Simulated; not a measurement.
Total density of states per atom from the unnamed program at the LDA level (PAW), in 0.25 eV bins, energy from the valence-band maximum:

```json
[
 {"E (eV)": "-5.62", "states/eV/atom": "0.00"},
 {"E (eV)": "-5.37", "states/eV/atom": "0.68"},
 {"E (eV)": "-5.12", "states/eV/atom": "0.61"},
 {"E (eV)": "-4.87", "states/eV/atom": "0.80"},
 {"E (eV)": "-4.62", "states/eV/atom": "0.68"},
 {"E (eV)": "-4.37", "states/eV/atom": "0.86"},
 {"E (eV)": "-4.12", "states/eV/atom": "0.63"},
 {"E (eV)": "-3.87", "states/eV/atom": "0.69"},
 {"E (eV)": "-3.62", "states/eV/atom": "0.69"},
 {"E (eV)": "-3.37", "states/eV/atom": "0.78"},
 {"E (eV)": "-3.12", "states/eV/atom": "0.74"},
 {"E (eV)": "-2.87", "states/eV/atom": "0.99"},
 {"E (eV)": "-2.62", "states/eV/atom": "0.75"},
 {"E (eV)": "-2.37", "states/eV/atom": "0.89"},
 {"E (eV)": "-2.12", "states/eV/atom": "0.90"},
 {"E (eV)": "-1.87", "states/eV/atom": "0.84"},
 {"E (eV)": "-1.62", "states/eV/atom": "0.84"},
 {"E (eV)": "-1.37", "states/eV/atom": "0.89"},
 {"E (eV)": "-1.12", "states/eV/atom": "0.84"},
 {"E (eV)": "-0.87", "states/eV/atom": "1.03"},
 {"E (eV)": "-0.62", "states/eV/atom": "0.74"},
 {"E (eV)": "-0.37", "states/eV/atom": "0.83"},
 {"E (eV)": "-0.12", "states/eV/atom": "0.46"},
 {"E (eV)": "0.13", "states/eV/atom": "0.00"},
 {"E (eV)": "0.38", "states/eV/atom": "0.00"},
 {"E (eV)": "0.63", "states/eV/atom": "0.00"},
 {"E (eV)": "0.88", "states/eV/atom": "0.00"},
 {"E (eV)": "1.13", "states/eV/atom": "0.00"},
 {"E (eV)": "1.38", "states/eV/atom": "0.01"},
 {"E (eV)": "1.63", "states/eV/atom": "0.12"},
 {"E (eV)": "1.88", "states/eV/atom": "0.23"},
 {"E (eV)": "2.13", "states/eV/atom": "0.20"},
 {"E (eV)": "2.38", "states/eV/atom": "0.26"},
 {"E (eV)": "2.63", "states/eV/atom": "0.37"},
 {"E (eV)": "2.88", "states/eV/atom": "0.81"},
 {"E (eV)": "3.13", "states/eV/atom": "0.89"},
 {"E (eV)": "3.38", "states/eV/atom": "0.77"},
 {"E (eV)": "3.63", "states/eV/atom": "1.17"},
 {"E (eV)": "3.88", "states/eV/atom": "0.95"},
 {"E (eV)": "4.13", "states/eV/atom": "0.67"},
 {"E (eV)": "4.38", "states/eV/atom": "0.18"},
 {"E (eV)": "4.63", "states/eV/atom": "0.28"},
 {"E (eV)": "4.88", "states/eV/atom": "0.41"},
 {"E (eV)": "5.13", "states/eV/atom": "0.71"},
 {"E (eV)": "5.38", "states/eV/atom": "0.32"},
 {"E (eV)": "5.63", "states/eV/atom": "0.45"},
 {"E (eV)": "5.88", "states/eV/atom": "0.37"},
 {"E (eV)": "6.13", "states/eV/atom": "0.46"}
]
```

Q: Which of these materials gives this?
A. MgO, rock salt
B. HfO2, P4_2/nmc (Hf on 2a, O on 4d)
C. V2O5, P2_1/m (Pearson symbol mP14)
D. ZnO, wurtzite

A: C, V2O5, P2_1/m (Pearson symbol mP14). Top 1 eV of the valence band: O 2p 91 %, V 3d 6 %. Bottom 1 eV of the conduction band: V 3d 84 %, O 2p 14 %. Projections are on Löwdin-orthogonalised atomic valence shells; empty p or d shells of many metals are not among them.

The workflow started from a Materials Project entry (that database holds measured and hypothetical structures alike); the Crystallography Open Database copy checked does not list it. COD files the formula under space group No. 31, 59. Whether it is the stable phase at ambient conditions was not checked. Symmetry was held in the LDA relaxation; phonons show weakly imaginary modes. The run is not spin-polarised. No Hubbard U is applied. A crystal of weakly bound layers computed without a dispersion correction: the cell and the soft elastic constants depend strongly on that.

Potentials: the earlier of the program's two PAW sets. The files were generated under PBE; for other functionals the program regenerates the frozen cores, and for LDA and PBEsol the local potential too.
